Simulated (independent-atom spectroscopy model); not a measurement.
Data sheet for Rb₂NaScF₆ from an independent-atom model

Density 3.5 g/cm³ (from a DFT-relaxed cell); formula mass 353 g/mol; mass fractions Rb 48.4 %, Na 6.5 %, Sc 12.7 %, F 32.3 %.

**Photoelectron survey.** Simulated survey. Each area is atoms × Dirac-Hartree-Slater cross section × dipole angular factor (unpolarised light) × TPP-2M mean free path, with flat transmission and tabulated elemental binding energies, so there are no chemical shifts. The TPP-2M gap parameter is set to 0, which shortens the paths if the solid is an insulator. Listed are full shells bound by more than 14 eV, with kinetic energy above 150 eV and area above 1 % of the strongest (a doublet is listed only if both partners pass the cuts on binding and kinetic energy, and then whole if its stronger partner passes 1 %); Auger lines and the 2s levels of N, O and F are left out, and shallow levels are bands in real solids.

Conditions: photon energy 1486.7 eV, 60° between source and analyser.

```tsv
binding energy (eV)	assignment	relative intensity
15.3	Rb 4p3/2	4.8
16.3	Rb 4p1/2	2.5
28.3	Sc 3p	3.7
30.5	Rb 4s	3.0
30.5	Na 2p	1.1
51.1	Sc 3s	2.4
63.5	Na 2s	2.5
112.0	Rb 3d5/2	27.0
113.0	Rb 3d3/2	18.6
239.1	Rb 3p3/2	41.7
248.7	Rb 3p1/2	21.4
326.7	Rb 3s	17.9
398.7	Sc 2p3/2	19.0
403.6	Sc 2p1/2	9.7
498.0	Sc 2s	13.0
685.4	F 1s	100.0
1070.8	Na 1s	20.4
```

**Core-loss edges.** Simulated for a thin specimen: atoms × partial cross section (first Born approximation, Dirac-Hartree-Slater continuum), single scattering, no white lines or giant resonances. Listed are K, p, d and f edges from 35 to 3200 eV; where a pair is split by more than 0.35 of the window only the lower edge is given, and overlap of windows is ignored.

Conditions: 300 keV beam, collection semi-angle 10 mrad, window 100 eV.

| edge (eV) | assignment | relative intensity | cross section (b) |
| --- | --- | --- | --- |
| 112 | Rb M4,5 | 100.0 | 56900 |
| 239 | Rb M2,3 | 9.6 | 5470 |
| 399 | Sc L2,3 | 6.9 | 7840 |
| 685 | F K | 3.9 | 745 |
| 1071 | Na K | 0.23 | 263 |
| 1804 | Rb L3 | 0.27 | 156 |
